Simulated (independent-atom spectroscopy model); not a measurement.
# Electron backscattering and penetration of Ba₃Fe₃N₅

Material: Ba₃Fe₃N₅, density 5.98 g/cm³ (from a DFT-relaxed cell). Simulated by single-scattering Monte Carlo in a thick homogeneous target (6000 tracks per energy, so values carry statistical noise): Dirac partial-wave elastic cross sections of free atoms and continuous slowing down by the Joy-Luo formula, without straggling or secondary electrons. Tracks are followed down to 3 % of the beam energy or 100 eV, whichever is larger.

Beam tilt 30° from the normal.

```tsv
beam (keV)	backscatter coefficient	mean exit energy / beam energy	depth holding 99 % of tracks (nm)	median deposition depth (nm)	radius holding 90 % of exits (nm)
2	0.36	0.71	45	13	23
10	0.39	0.73	500	150	280
20	0.41	0.73	1500	440	870
```

Run: 0.92 s of CPU time on 1 thread of Intel(R) Xeon(R) Processor @ 2.60GHz (shared host), peak memory 0.87 GiB.
